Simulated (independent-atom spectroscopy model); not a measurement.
Calculated: specular X-ray reflectivity by Parratt recursion with Névot-Croce roughness and Henke factors; no beam divergence or background; θ is the grazing angle of incidence, not 2θ. Photon energy 8047.8 eV (λ = 1.5406 Å).

Task: A film of B₄C lies on Al₂O₃ (density 3.95 g/cm³, roughness 0.65 nm). What thickness, density and surface roughness give this curve?

(θ (°), log₁₀ R): (0.100, 0.00), (0.150, 0.00), (0.200, 0.00), (0.250, -0.01), (0.300, -0.82), (0.350, -2.22), (0.400, -4.21), (0.450, -2.86), (0.500, -2.62), (0.550, -2.59), (0.600, -2.64), (0.650, -2.76), (0.700, -2.93), (0.750, -3.15), (0.800, -3.42), (0.850, -3.77), (0.900, -4.24), (0.950, -4.99), (1.000, -6.52), (1.050, -5.16), (1.100, -4.77), (1.150, -4.62), (1.200, -4.58), (1.250, -4.62), (1.300, -4.72), (1.350, -4.86), (1.400, -5.06), (1.450, -5.31), (1.500, -5.63), (1.550, -6.01), (1.600, -6.38), (1.650, -6.51), (1.700, -6.40), (1.750, -6.30), (1.800, -6.26), (1.850, -6.28), (1.900, -6.35), (1.950, -6.46), (2.000, -6.61), (2.050, -6.79), (2.100, -6.99), (2.150, -7.21), (2.200, -7.41), (2.250, -7.57), (2.300, -7.68), (2.350, -7.75), (2.400, -7.81), (2.450, -7.88), (2.500, -7.97), (2.550, -8.08)

Result: The curve was made with thickness 6.83 nm, density 2.46 g/cm³ and roughness 0.91 nm. In a fit the fringe spacing fixes the thickness, the fringe contrast the density (the film is lighter than the substrate, whose critical angle can dominate), and the decay at high angle the roughness. Three successive clear minima on this grid, from 0.4° to 1.65°, give λ/(2Δsin θ) ≈ 7.1 nm without a refraction correction.
